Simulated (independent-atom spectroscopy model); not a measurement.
**LuBrO: microprobe k-ratios**

Material: LuBrO, density 7.599 g/cm³ (from a cell in the Crystallography Open Database). k-ratios are calculated against notional pure-element standards by Monte Carlo with 8000 tracks; absorption is included, secondary fluorescence is not, and H to Be give no line. Absorption of lines under 1 keV comes from tables that are poor there, so their k-ratios are uncertain by tens of per cent; lines near an edge of the matrix are ill-defined too.

Beam 25 keV at normal incidence, take-off angle 40°.

| line | mass share (%) | k-ratio | k / mass fraction | escaping fraction | mean depth (nm) |
| --- | --- | --- | --- | --- | --- |
| Lu Lα | 64.6 | 0.617 | 0.96 | 0.93 | 440 |
| Br Lα | 29.5 | 0.269 | 0.91 | 0.48 | 560 |
| O Kα | 5.9 | 0.0161 | 0.27 | 0.08 | 590 |

Run: 1.1 s of CPU time on 1 thread of Intel(R) Xeon(R) Processor @ 2.60GHz (shared host), peak memory 0.87 GiB. The time includes the standards where they had not yet been cached.
